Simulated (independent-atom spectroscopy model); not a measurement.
Lu₂Pb₂O₇: electron backscattering and penetration

Material: Lu₂Pb₂O₇, density 9.647 g/cm³ (from a DFT-relaxed cell). Monte Carlo simulation with 6000 electron tracks, free-atom Dirac elastic cross sections and the Joy-Luo stopping power; no straggling, secondaries or channelling.

Beam tilt 30° from the normal.

| beam (keV) | backscatter coefficient | mean exit energy / beam energy | depth holding 99 % of tracks (nm) | median deposition depth (nm) | radius holding 90 % of exits (nm) |
| --- | --- | --- | --- | --- | --- |
| 3 | 0.43 | 0.73 | 61 | 17 | 29 |
| 7 | 0.44 | 0.75 | 210 | 56 | 100 |
| 30 | 0.47 | 0.78 | 1900 | 530 | 1000 |

Run: 0.69 s of CPU time on 1 thread of Intel(R) Xeon(R) Processor @ 2.60GHz (shared host), peak memory 0.87 GiB.
